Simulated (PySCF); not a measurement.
## What different calculations give for BrF4Ta (SMILES [F][Ta]([F])([F])([F])[Br])

**Molecular properties.** Dipole moment: 1.75 D (PBE/def2-TZVP, PySCF) [1]. Dipole moment: 1.91 D (PBE0/def2-TZVP, PySCF) [1]. Highest occupied level: -8.75 eV (PBE/def2-TZVP, PySCF) [1]. Highest occupied level: -10.17 eV (PBE0/def2-TZVP, PySCF) [1]. Mean static polarisability: 61.1 bohr³ (PBE/def2-TZVP, PySCF) [1]. Mean static polarisability: 57.8 bohr³ (PBE0/def2-TZVP, PySCF) [1]. Orbital gap: 5.08 eV (PBE/def2-TZVP, PySCF) [1]. Orbital gap: 7.16 eV (PBE0/def2-TZVP, PySCF) [1].

[1] gas phase, singlet, geometry PBE-D3(BJ)/def2-SVP: a slightly distorted square pyramid (C2v) with Br at the apex, not checked to be a minimum. A trigonal bipyramid would have another dipole moment.

Each value carries the errors of the level beside it; levels differ from row to row.
